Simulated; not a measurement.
ZrS:
```xyz
4
Lattice="3.6008 0.0000 0.0000 0.0000 3.6008 0.0000 0.0000 0.0000 5.5554" Properties=species:S:1:pos:R:3 pbc="T T T"
Zr     0.0000     1.8004     4.5215
Zr     1.8004     0.0000     1.0339
S      0.0000     1.8004     1.6450
S      1.8004     0.0000     3.9104
```

Relaxed with r²SCAN. Special points in fractions of this cell's reciprocal vectors: Γ (0.000, 0.000, 0.000); X (0.000, 0.500, 0.000); M (0.500, 0.500, 0.000); Z (0.000, 0.000, 0.500); R (0.000, 0.500, 0.500); A (0.500, 0.500, 0.500).

Task: List the band energies nearest the Fermi level at these points for plane-wave PAW r²SCAN.

Result: In eV from the Fermi level; about four levels below and three above (degenerate sets whole), none deeper than 8.9 eV; points with the same levels are listed once.

| k | below | above |
|---|---|---|
| Γ | -3.30 -0.94 -0.34 -0.34 | 0.06 0.89 1.49 |
| X | -5.48 -5.48 -5.37 -5.37 | 0.16 0.16 0.61 0.61 |
| M | -4.81 -4.81 -2.66 -2.66 | 1.56 1.56 3.18 3.18 |
| Z | -3.32 -3.32 -3.00 -1.53 | 0.15 0.15 0.23 |
| R | -5.42 -5.42 -0.03 -0.03 | 1.60 1.60 1.93 1.93 |
| A | -4.91 -4.91 -1.95 -1.95 | 2.61 2.61 3.19 3.19 |

Space group P4/nmm. The workflow started from a Materials Project entry (that database holds measured and hypothetical structures alike); the Crystallography Open Database files this formula in space group No. 129, but the cells were not matched. Its standing as an ambient phase is unchecked. The r²SCAN relaxation kept the symmetry of its start; whether a distortion lowers the energy is not shown. The run is not spin-polarised. Spin–orbit coupling is left out wherever it is not named.

Potentials: the later of the program's two PAW sets.
